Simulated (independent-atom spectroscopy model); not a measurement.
Photoelectron survey of Ba₂NiTeO₆

Material: Ba₂NiTeO₆, density 6.394 g/cm³ (from a DFT-relaxed cell). Peak areas are calculated for a homogeneous solid (computed cross sections, dipole angular factors, TPP-2M paths, tabulated binding energies of the elements, no chemical shifts). The TPP-2M gap parameter is set to 0, which shortens the paths if the solid is an insulator. Listed are full shells bound by more than 14 eV, with kinetic energy above 150 eV and area above 1 % of the strongest (a doublet is listed only if both partners pass the cuts on binding and kinetic energy, and then whole if its stronger partner passes 1 %); Auger lines and the 2s levels of N, O and F are left out, and shallow levels are bands in real solids.

Input settings:

```yaml
task: "xps"
elements: ["Ba", "Ni", "Te", "O"]
counts: [2, 1, 1, 6]
density: 6.394   # g/cm^3
photon_energy: 1253.6   # eV
source_analyser_angle: 54.7   # deg
valence_electrons: 56
tpp_gap_parameter: 0.0   # eV
```

Conditions: photon energy 1253.6 eV, 54.7° between source and analyser.

| binding energy (eV) | assignment | relative intensity |
| --- | --- | --- |
| 14.8 | Ba 5p3/2 | 2.8 |
| 17.0 | Ba 5p1/2 | 1.4 |
| 30.3 | Ba 5s | 1.4 |
| 40.4 | Te 4d5/2 | 8.2 |
| 41.9 | Te 4d3/2 | 5.7 |
| 66.2 | Ni 3p3/2 | 5.4 |
| 68.0 | Ni 3p1/2 | 2.8 |
| 89.9 | Ba 4d5/2 | 25.2 |
| 92.6 | Ba 4d3/2 | 17.4 |
| 103.3 | Te 4p | 10.1 |
| 110.8 | Ni 3s | 2.9 |
| 169.4 | Te 4s | 2.8 |
| 178.6 | Ba 4p3/2 | 16.7 |
| 192.0 | Ba 4p1/2 | 7.9 |
| 253.5 | Ba 4s | 6.5 |
| 532.0 | O 1s | 47.2 |
| 573.0 | Te 3d5/2 | 46.0 |
| 583.4 | Te 3d3/2 | 31.3 |
| 780.5 | Ba 3d5/2 | 100.0 |
| 795.7 | Ba 3d3/2 | 67.2 |
| 820.8 | Te 3p3/2 | 16.1 |
| 852.7 | Ni 2p3/2 | 25.0 |
| 870.0 | Ni 2p1/2 | 12.5 |
| 870.8 | Te 3p1/2 | 6.9 |
| 1006.0 | Te 3s | 3.8 |
| 1008.6 | Ni 2s | 5.7 |

**Question.** How do the shares of the listed intensity compare with the atomic fractions?

**Answer.** Ba: 51.5 % of the intensity, 20.0 % of the atoms; Te: 27.3 % of the intensity, 10.0 % of the atoms; Ni: 11.3 % of the intensity, 10.0 % of the atoms; O: 9.9 % of the intensity, 60.0 % of the atoms. Subshell cross sections and mean free paths differ from peak to peak.
